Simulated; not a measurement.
The relaxed structure here is a generated cell of InP: the first start was made by placing the elements on the sites of a structure type, and the end was not matched to a known phase here, so it may be hypothetical. Known forms of InP include space group No. 216.

One stationary structure of InP. Space group P6₃/mmc (No. 194), NiAs type. Computed with PBE (plane waves to 420 eV, PAW, scalar-relativistic).

Space group P6₃/mmc (No. 194); a = 3.878 Å, b = 3.878 Å, c = 6.637 Å, α = 90.00°, β = 90.00°, γ = 120.00°

```
atom  site  symmetry       x       y       z
----  ----  --------  ------  ------  ------
In      2a      -3m.  0.0000  0.0000  0.0000
P       2d      -6m2  0.6667  0.3333  0.2500
```

```json
{
  "volume_per_atom": "21.61 Å³",
  "band_gap": "zero (metallic)",
  "Density of states at the Fermi level": "about 0.40 states/eV/atom (0.05 eV Fermi–Dirac broadening, 14×14×7 k-mesh)",
  "shortest_distances": "In–P 2.79 Å; In–In 3.32 Å",
  "k-mesh": "14×14×7"
}
```

No spin polarisation in the result.

The run could not lose the symmetry of its start; a randomly shaken copy of 8 atoms returns to this structure.
